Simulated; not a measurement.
Na2S:
Space group Fm-3m (No. 225); a = 6.568 Å, b = 6.568 Å, c = 6.568 Å, α = 90.00°, β = 90.00°, γ = 90.00°

```tsv
atom	site	symmetry	x	y	z
Na	8c	-43m	0.2500	0.2500	0.2500
S	4a	m-3m	0.0000	0.0000	0.0000
```
(The calculation used a cell of 3 atoms; values per cell refer to that cell.)

Relaxed with the unnamed program at the PBE level (PAW). Indices refer to the conventional cell of Fm-3m, a = 6.5680 Å, b = 6.5680 Å, c = 6.5680 Å, α = 90.00°, β = 90.00°, γ = 90.00°.

Problem. Simulate the powder diffraction pattern (Co Kα, λ = 1.79026 Å; lines above 1 %) up to 2θ = 90°.

Solution. Simulated powder pattern, Co Kα, λ = 1.79026 Å (kinematic, ideal powder, no thermal factors, no anomalous dispersion; the 30 strongest lines at most, above 1 %, up to 2θ = 90°):

```csv
2θ (°),d (Å),I/Imax (%),hkl
27.31,3.792,48,(111)
31.63,3.284,4.6,(200)
45.35,2.322,100,(220)
53.75,1.980,18,(311)
56.34,1.896,1.5,(222)
66.07,1.642,15,(400)
72.89,1.507,7.1,(331)
75.11,1.469,1.5,(420)
83.77,1.341,30,(422)
```

The PBE relaxation kept the symmetry of its start.

Potentials: the later of the program's two PAW sets.
